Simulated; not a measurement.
CaO:
```xyz
2
Lattice="2.8881 0.0000 0.0000 0.0000 2.8881 0.0000 0.0000 0.0000 2.8881" Properties=species:S:1:pos:R:3 pbc="T T T"
Ca     0.0000     0.0000     0.0000
O      1.4441     1.4441     1.4441
```

Relaxed with PBEsol. Special points in fractions of this cell's reciprocal vectors: Γ (0.000, 0.000, 0.000); X (0.000, 0.500, 0.000); M (0.500, 0.500, 0.000); R (0.500, 0.500, 0.500).

Question: List the band energies nearest the valence-band maximum at these points for PBEsol in a plane-wave PAW code.

Answer: In eV from the valence-band maximum; about four levels below and three above (degenerate sets whole), none deeper than 8.9 eV; points with the same levels are listed once.

```csv
k,below,above
Γ,-0.31 -0.31 -0.31,2.69 2.69 5.28
X,-3.91 -0.83 -0.83,3.73 7.29 8.29 8.29
M,-2.16 -2.16 0.00,3.86 4.78 6.66 6.66
R,-3.55 -3.55 -3.55,8.09 8.09 8.09
```

Space group Pm-3m (CsCl type). This is a known high-pressure phase of the composition, computed here at zero pressure and temperature. The cell was relaxed with PBEsol under the symmetry of its start. At this level the phase is dynamically unstable (imaginary phonons).

Potentials: the earlier of the program's two PAW sets. The files were generated under PBE; for other functionals the program regenerates the frozen cores, and for LDA and PBEsol the local potential too.
